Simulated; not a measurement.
Write an input for a single-point calculation of CmP with PBE (scalar-relativistic), a cutoff of 420 eV (density cutoff 4 times that), a Γ-centred 6×6×6 mesh and Gaussian smearing of 0.05 eV, with collinear spin, starting moments 7.00, 0.00 μB on the atoms in order. Forces, stress and eigenvalues are wanted, and also Löwdin populations. The structure:
```
Cm P
1.0
     0.0000000000    3.0173449868    3.0173449868
     3.0173449868    0.0000000000    3.0173449868
     3.0173449868    3.0173449868    0.0000000000
Cm P
1 1
Direct
  0.5000000000 0.5000000000 0.5000000000
  0.0000000000 0.0000000000 0.0000000000
```

```yaml
crystal:
  lattice:
    - [0.0, 3.0173449868, 3.0173449868]
    - [3.0173449868, 0.0, 3.0173449868]
    - [3.0173449868, 3.0173449868, 0.0]
  atoms:
    - { symbol: Cm, position: [0.5, 0.5, 0.5], spin: 7.0 }
    - { symbol: P, position: [0.0, 0.0, 0.0] }
basis:
  ecutwfc: 420
  ecutrho_ratio: 4
kpoints:
  mp_grid: { grid: [6, 6, 6] }
hamiltonian:
  xc: pbe
scf:
  occupations: { method: gaussian, width: 0.05 }
output:
  forces: true
  stress: true
  eigenvalues: true
  populations: true
magnetization:
  spin_polarized: true
```

Run as written, it has 23 valence electrons, 1067 plane waves at Γ, 48 symmetry operations and 16 irreducible k-points; it took 10 SCF iterations in all. It took roughly 6 core-seconds on a shared host.

The cell was built from a prototype; rock salt is the usual structure of such lanthanide and actinide compounds.
